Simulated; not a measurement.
Question: CoSi in space group P2_13 (No. 198; Co on 4a, Si on 4a) is relaxed with HSE06 in a plane-wave PAW code. What lattice parameters of the conventional cell result?

Answer: a = 4.361 Å.

Question: Give the free coordinates with the occupied sites.

Answer: In one choice of origin and axes:

| atom | site | symmetry | x | y | z |
|---|---|---|---|---|---|
| Co | 4a | .3. | 0.1442 | 0.1442 | 0.1442 |
| Si | 4a | .3. | 0.8427 | 0.8427 | 0.8427 |

Question: Is it a metal or does it have a gap at this level?

Answer: No gap at this level.

The HSE06 relaxation kept the symmetry of its start. The workflow began spin-polarised and lost its moments. The hybrid run found no gap, on a coarse k-mesh.

Potentials: the later of the program's two PAW sets.
